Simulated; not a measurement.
Computed with an electronic-structure code (plane waves, PAW, 420 eV cutoff): PBEsol, scalar-relativistic, no spin polarisation, Γ-centred 10×10×10 mesh, 0.05 eV Gaussian smearing. The datasets are the program's generated set soft_2.

A crystal of composition XS, relaxed at this level of theory, gives this pattern between 10° and 80°.

Cu Kα1 powder pattern (kinematic, no thermal factors).
| 2θ (°) | relative intensity |
| --- | --- |
| 27.31 | 100 |
| 31.64 | 97 |
| 45.35 | 73 |
| 53.75 | 52 |
| 56.35 | 26 |
| 66.08 | 12 |
| 72.90 | 22 |
| 75.12 | 35 |

Question: Which lattice and cell does the pattern come from?

Answer: Cubic, space group Fm-3m (No. 225), a = 5.651 Å, b = 5.651 Å, c = 5.651 Å, α = 90.00°, β = 90.00°, γ = 90.00°. The line positions fix the lattice at most, not the space group, and lines under 1 % of the strongest aren't listed; this is the group of the computed cell.

A compound XS has these computed properties.

```
Band gap                                              : zero (metallic)
Density of states at the Fermi level                  : 0.67 states/(eV·atom)
f electrons (orthogonalised atomic orbitals)          : X 0.74
Formation energy from the elements (0 K, uncorrected) : -1.96 eV/atom
```

Sites: X on 4b, S on 4a.

Question: Which element is X?
A. Ac
B. Th
C. Ra
D. Pa

Answer: B. X is Th, so the compound is ThS.

The start was a prototype's sites filled with these elements; the Crystallography Open Database holds the compound in this structure.

For elements this heavy, spin–orbit coupling would shift levels and gaps; it isn't included here.

Cost: a run of the PBEsol single point behind this (2 atoms in its input) took 4.1 s of wall time on 4 threads (processor not recorded). The command was `dft run input.yaml --threads 4 --pin off --max-ram 4096MiB --backend cpu --events-out ev --progress --plain --runs-dir out`. The program was a development build.
